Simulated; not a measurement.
This cell of PbI2 (CdI2 type) is off equilibrium:

```
CELL_PARAMETERS angstrom
      4.55930     0.00000     0.00000
     -2.27965     3.94847     0.00000
      0.00000     0.00000     6.97268
ATOMIC_POSITIONS crystal
  Pb 0.93737 0.95415 0.00000
  I  0.33333 0.66667 0.27092
  I  0.66667 0.33333 0.72908
```

Method: PBE-D3(BJ) (plane waves to 420 eV, PAW, scalar-relativistic). k mesh 7×7×4 (Γ-centred), Fermi-Dirac smearing 0.05 eV. The energy includes the smearing's −TS. Stress and pressure are positive under compression. PbI2 was relaxed with its symmetry unable to fall. Spin-orbit coupling is left out, though I and Pb are heavy. The PAW data are the program's earlier set.

Q: Predict the force on every atom, in eV/Å.

A: 
| atom | Fx | Fy | Fz |
|---|---|---|---|
| Pb1 | 0.326 | 0.326 | -0.026 |
| I2 | -0.234 | -0.163 | 0.114 |
| I3 | -0.092 | -0.163 | -0.088 |

Q: What is the stress tensor (GPa)?

A: 
```
   0.41     0.19    -0.34
   0.19     0.40     0.00
  -0.34     0.00     0.48
```
The pressure, a third of the trace, is 0.43 GPa.

Q: In it atom 1 sits (-0.181, -0.181, 0.000) Å away from its relaxed site. What is its energy relative to the relaxed cell?

A: 55.1 meV/cell.

(A displaced cell: forces are minus the slopes of the energy, force constants its curvatures, and phonons follow from these.)
